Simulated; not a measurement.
Given:

RbBr:
```
CELL_PARAMETERS angstrom
      0.00000     3.46295     3.46295
      3.46295     0.00000     3.46295
      3.46295     3.46295     0.00000
ATOMIC_POSITIONS crystal
  Rb 0.00000 0.00000 0.00000
  Br 0.50000 0.50000 0.50000
```

This is the r²SCAN-relaxed structure.

Question: All from r²SCAN in a plane-wave PAW code, unless another level is named. Estimate the Bader charges.

Answer: Rb +0.85, Br -0.85 e.

Space group Fm-3m (rock salt). Symmetry was held in the r²SCAN relaxation.

Potentials: the later of the program's two PAW sets.
